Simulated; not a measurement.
NbP (NbAs type, space group I4_1md)

```xyz
4
Lattice="-1.6602 1.6602 5.6438 1.6602 -1.6602 5.6438 1.6602 1.6602 -5.6438" Properties=species:S:1:pos:R:3 pbc="T T T"
Nb     0.0000     0.0000    11.2776
Nb     0.0000     1.6602     2.8120
P      0.0000     0.0000     4.7055
P      1.6602     0.0000     1.8836
```

The slice is a (001) plane (indices of the conventional cell) through the point (0.999, 0.999, 0.000) (fractional), spanned by u = [101] and v = [011] in vectors of this cell: u (3.32 Å) and v (3.32 Å, at 90° to u). It covers one period; positions are fractions (u, v).

Method: PBEsol (plane waves to 420 eV, PAW, scalar-relativistic). k mesh 20×20×20. Near the nuclei the fields are pseudised (PAW); where an atom keeps semicore shells as valence, they peak there. At this level the bands of NbP touch or barely overlap. NbP is run without spin polarisation. NbP was placed on the NbAs prototype, the structure in which it is known to crystallise. NbP was relaxed with its symmetry unable to fall.

Three fields on this plane, each scaled to ten steps between its own extremes (0 low, 9 high; the total valence density on a logarithmic scale, the potential cut 8 eV below its top; x marks points blanked near nuclei; v = 0 in the bottom row):

Map A
```
|xxxxxxxxxx0147899987410xxxxxxxxx|
|xxxxxxxxxx0157899987510xxxxxxxxx|
|xxxxxxxxxx0257899987520xxxxxxxxx|
|xxxxxxxxx003679999976300xxxxxxxx|
|xxxxxxxxx014689999986410xxxxxxxx|
|xxxxxxxx00257899999875200xxxxxxx|
|xxxxxxx0014578899988754100xxxxxx|
|xxxxxx001356778888877653100xxxxx|
|xxxx0001345667777777665431000xxx|
|00000023456666655566666543200000|
|00112345666655444445566665432110|
|34445566666543322233456666655444|
|666677777654321xxx12345677777666|
|77888888765431xxxxx1345678888887|
|8888888876542xxxxxxx245678888888|
|9999998876532xxxxxxx235678899999|
|8888888876542xxxxxxx245678888888|
|77888888765431xxxxx1345678888887|
|666677777654321xxx12345677777666|
|34445566666543322233456666655444|
|00112345666655444445566665432110|
|00000023456666655566666543200000|
|xxxx0001345667777777665431000xxx|
|xxxxxx001356778888877653100xxxxx|
|xxxxxxx0014578899988754100xxxxxx|
|xxxxxxxx00257899999875200xxxxxxx|
|xxxxxxxxx014689999986410xxxxxxxx|
|xxxxxxxxx003679999976300xxxxxxxx|
|xxxxxxxxxx0257899987520xxxxxxxxx|
|xxxxxxxxxx0157899987510xxxxxxxxx|
|xxxxxxxxxx0147899987410xxxxxxxxx|
|xxxxxxxxxx0047899987400xxxxxxxxx|
```

Map B
```
|xxxxxxxxxx1001233321001xxxxxxxxx|
|xxxxxxxxxx1001233321001xxxxxxxxx|
|xxxxxxxxxx0001344431000xxxxxxxxx|
|xxxxxxxxx100123454321001xxxxxxxx|
|xxxxxxxxx101235666532101xxxxxxxx|
|xxxxxxxx10113567776531101xxxxxxx|
|xxxxxxx1001346788876431001xxxxxx|
|xxxxxx100124678999876421001xxxxx|
|xxxx1000124578999998754210001xxx|
|11000001235789999999875321000001|
|00000012356789999999876532100000|
|00000123467899999999987643210000|
|000112345678999xxx99987654321100|
|11112345678899xxxxx9988765432111|
|2222334567889xxxxxxx988765433222|
|2222344567889xxxxxxx988765443222|
|2222334567889xxxxxxx988765433222|
|11112345678899xxxxx9988765432111|
|000112345678999xxx99987654321100|
|00000123467899999999987643210000|
|00000012356789999999876532100000|
|11000001235789999999875321000001|
|xxxx1000124578999998754210001xxx|
|xxxxxx100124678999876421001xxxxx|
|xxxxxxx1001346788876431001xxxxxx|
|xxxxxxxx10113567776531101xxxxxxx|
|xxxxxxxxx101235666532101xxxxxxxx|
|xxxxxxxxx100123454321001xxxxxxxx|
|xxxxxxxxxx0001344431000xxxxxxxxx|
|xxxxxxxxxx1001233321001xxxxxxxxx|
|xxxxxxxxxx1001233321001xxxxxxxxx|
|xxxxxxxxxx1000123210001xxxxxxxxx|
```

Map C
```
|xxxxxxxxxx8521000001258xxxxxxxxx|
|xxxxxxxxxx8421000001248xxxxxxxxx|
|xxxxxxxxxx7421100011247xxxxxxxxx|
|xxxxxxxxx964221111122469xxxxxxxx|
|xxxxxxxxx854322212223458xxxxxxxx|
|xxxxxxxx96543322222334569xxxxxxx|
|xxxxxxx9754433333333344579xxxxxx|
|xxxxxx976544444444444445679xxxxx|
|xxxx9865544444555554444455689xxx|
|88876544444455555555544444456788|
|55444333444556666666554443334445|
|22222233344566667666654433322222|
|111112233455667xxx76655433221111|
|00011123345667xxxxx7665433211100|
|0000112334566xxxxxxx665433211000|
|0000112334566xxxxxxx665433211000|
|0000112334566xxxxxxx665433211000|
|00011123345667xxxxx7665433211100|
|111112233455667xxx76655433221111|
|22222233344566667766654433322222|
|55444333444556666666554443334445|
|88876544444455555555544444456788|
|xxxx9865544444555554444455689xxx|
|xxxxxx976544444444444445679xxxxx|
|xxxxxxx9754433333333344579xxxxxx|
|xxxxxxxx96543322222334569xxxxxxx|
|xxxxxxxxx854322212223458xxxxxxxx|
|xxxxxxxxx964221111122469xxxxxxxx|
|xxxxxxxxxx7421100011247xxxxxxxxx|
|xxxxxxxxxx8421000001248xxxxxxxxx|
|xxxxxxxxxx8521000001258xxxxxxxxx|
|xxxxxxxxxx8521000001258xxxxxxxxx|
```

Question: Assign the maps to these fields: electron localisation function (ELF); valence electron density; electrostatic potential energy of an electron, from the cell's mean.

Answer: A is the electrostatic potential energy of an electron, from the cell's mean; B is the electron localisation function (ELF); C is the valence electron density.
